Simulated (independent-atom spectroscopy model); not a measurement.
**X-ray reflectivity of B₄C / V / Nb / MgO**

Simulated: specular X-ray reflectivity by Parratt recursion with Névot-Croce roughness and Henke factors; no beam divergence or background; θ is the grazing angle of incidence, not 2θ. Photon energy 8047.8 eV; layers from the top.

```
layer  density (g/cm³)  thickness (nm)  roughness of its top (nm)
  B₄C             2.15            43.3                        0.6
    V             5.29            44.9                       0.98
   Nb             8.13            33.6                       0.78
  MgO             3.58       substrate                       0.51
```

| θ (°) | log₁₀ R |
| --- | --- |
| 0.06 | 0.00 |
| 0.07 | 0.00 |
| 0.08 | 0.00 |
| 0.09 | 0.00 |
| 0.1 | 0.00 |
| 0.11 | 0.00 |
| 0.12 | 0.00 |
| 0.13 | 0.00 |
| 0.14 | 0.00 |
| 0.15 | 0.00 |
| 0.16 | 0.00 |
| 0.17 | 0.00 |
| 0.18 | 0.00 |
| 0.19 | 0.00 |
| 0.2 | 0.00 |
| 0.21 | -0.01 |
| 0.22 | -0.07 |
| 0.23 | -0.11 |
| 0.24 | -0.06 |
| 0.25 | -0.07 |
| 0.26 | -0.12 |
| 0.27 | -0.23 |
| 0.28 | -0.23 |
| 0.29 | -0.19 |
| 0.3 | -0.21 |
| 0.31 | -0.31 |
| 0.32 | -0.58 |
| 0.33 | -0.92 |
| 0.34 | -0.95 |
| 0.35 | -1.04 |
| 0.36 | -1.36 |
| 0.37 | -0.87 |
| 0.38 | -0.82 |
| 0.39 | -1.44 |
| 0.4 | -2.45 |
| 0.41 | -2.15 |
| 0.42 | -2.04 |
| 0.43 | -1.49 |
| 0.44 | -1.32 |
| 0.45 | -1.68 |
| 0.46 | -1.96 |
| 0.47 | -1.91 |
| 0.48 | -2.16 |
| 0.49 | -1.94 |
| 0.5 | -1.98 |
| 0.51 | -2.02 |
| 0.52 | -2.01 |
| 0.53 | -2.49 |
| 0.54 | -2.50 |
| 0.55 | -2.15 |

The reflectivity stays below one half from 0.31° on. Away from its ends the grid shows 7 minima deeper than 0.02 in log₁₀ R, and log₁₀ R is -2.1 at 0.55°. Above the critical angle this step would barely resolve the fastest fringes.
